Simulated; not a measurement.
ZnCu₂GeS₄ in space group I-42m (No. 121; Zn on 2a, Cu on 4d, Ge on 2b, S on 8i), PBEsol (plane waves, PAW). The conduction-band minimum lies at Γ, with 1 equivalent valley. Second derivatives d²E/dk² of the lowest band at one valley (eV·Å²), along Cartesian directions:

```json
[
 {"direction": "[100]", "d²E/dk²": "78.93"},
 {"direction": "[010]", "d²E/dk²": "78.93"},
 {"direction": "[001]", "d²E/dk²": "62.34"},
 {"direction": "[110]", "d²E/dk²": "78.90"},
 {"direction": "[101]", "d²E/dk²": "70.62"},
 {"direction": "[011]", "d²E/dk²": "70.62"}
]
```

Problem. Find the principal effective masses, the density-of-states mass and the conductivity mass.

Solution. Off-diagonal terms follow from H_xy = H[110] − (H_xx + H_yy)/2, and m*/mₑ = 7.620 eV·Å² over each eigenvalue: 0.097, 0.097, 0.12. One valley's DOS mass (m₁m₂m₃)^(1/3) = 0.10, conductivity mass 3/(Σ 1/mᵢ) = 0.10 mₑ.

Problem. What effective density of states Nc follows at 300 K for parabolic valleys?

Solution. Nc = 2.509e19 × 1 × (0.10)^(3/2) ≈ 7.9e17 cm⁻³.

The workflow started from a Materials Project entry (that database holds measured and hypothetical structures alike); the Crystallography Open Database copy checked does not list it. Whether it is the stable phase at ambient conditions was not checked. The PBEsol relaxation kept the symmetry of its start; whether a distortion lowers the energy is not shown. No spin polarisation was allowed. Spin–orbit coupling is left out wherever it is not named.

Potentials: the later of the program's two PAW sets.

Edges and masses are those of Kohn–Sham bands, whose gap is no quasiparticle gap.
